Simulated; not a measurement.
TaN in space group P6/mmm (No. 191; Ta on 1a, Ta on 2d, N on 3f) at seven volumes, PBEsol in a plane-wave PAW code, shape and atoms relaxed at each. One row is withheld.

| V (Å³/atom) | P (GPa) |
|---|---|
| 10.324 | 34.32 |
| 10.665 | 21.04 |
| 11.005 | 9.69 |
| 11.345 | -0.01 |
| 11.686 | ? |
| 12.026 | -15.41 |
| 12.366 | -21.47 |

Task: Fit the shown pressures and predict the withheld one.

Result: P = (3/2)B₀(x^(7/2) − x^(5/2))[1 + (3/4)(B′ − 4)(x − 1)] with x = (V₀/V)^(2/3). Least squares on the six rows gives V₀ = 11.345 Å³/atom, B₀ = 299 GPa, B′ = 4.19. At V = 11.686, x = 0.9805 and P = -8.32 GPa. The run itself gave -8.32 GPa.

The workflow started from an entry of the Crystallography Open Database (COD), which files this formula under 5 space groups. It is the older structure model of hexagonal ε-TaN, which was later refined in the lower symmetry P-62m. The cell was relaxed with PBEsol under the symmetry of its start. At this level the phase is dynamically unstable (imaginary phonons). No spin polarisation was allowed. Spin–orbit coupling is left out wherever it is not named.

Potentials: the later of the program's two PAW sets.
